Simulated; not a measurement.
TaC:
```
CELL_PARAMETERS angstrom
      0.00000     2.23093     2.23093
      2.23093     0.00000     2.23093
      2.23093     2.23093     0.00000
ATOMIC_POSITIONS crystal
  C  0.00000 0.00000 0.00000
  Ta 0.50000 0.50000 0.50000
```

Relaxed with r²SCAN. Special points in fractions of this cell's reciprocal vectors: Γ (0.000, 0.000, 0.000); X (0.500, 0.000, 0.500); U (0.625, 0.250, 0.625); K (0.375, 0.375, 0.750); L (0.500, 0.500, 0.500); W (0.500, 0.250, 0.750).

Q: List the band energies nearest the Fermi level at these points for the unnamed program at the r²SCAN with spin–orbit coupling level (PAW).

A: In eV from the Fermi level; about four levels below and three above (degenerate sets whole), none deeper than 8.9 eV; points with the same levels are listed once.

| k | below | above |
|---|---|---|
| Γ | -0.53 -0.53 -0.53 -0.53 | 0.72 0.72 0.72 0.72 |
| X | -2.15 -2.15 -1.74 -1.74 | 2.64 2.64 4.00 4.00 |
| U | -4.06 -4.06 -0.58 -0.58 | 3.24 3.24 4.17 4.17 |
| L | -5.84 -5.84 -5.71 -5.71 | 2.81 2.81 2.83 2.83 |
| W | -5.56 -5.56 -4.99 -4.99 | 1.67 1.67 1.71 1.71 |

Space group Fm-3m (rock salt). The r²SCAN relaxation kept the symmetry of its start; of distortions, only those at the zone centre were tested. The run is not spin-polarised.

Potentials: the later of the program's two PAW sets.
